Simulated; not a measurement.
A generated cell, not matched to a known phase here, of BO: F-43m (No. 216), cF8, zinc blende type; a = 3.891 Å, b = 3.891 Å, c = 3.891 Å, α = 90.00°, β = 90.00°, γ = 90.00°; O 4d (0.750, 0.750, 0.750); B 4a (0.000, 0.000, 0.000). All values below come from PBEsol (plane waves to 420 eV, PAW, scalar-relativistic). Element references, the lowest calculated here: B (R-3m), O (C2/m, ferromagnetic, forced by one molecule a cell; α-O2 is antiferromagnetic); gases are represented by their molecular solids.

Problem. What formation energy of this F-43m form of BO from the elements does PBEsol give?

Solution. 0.10 eV/atom.

A lower structure of this composition may exist.

Static energies, no anion corrections, no zero-point energy. Values are rounded to 0.01 eV/atom. Not shown to be the ambient phase of their composition (a lower form may be missing, and a cell relaxed within its start's symmetry can be a saddle point): BO (F-43m). The compounds carry no spin polarisation. The relaxed primitive cell holds an odd number of electrons. A magnetic state may lie lower.
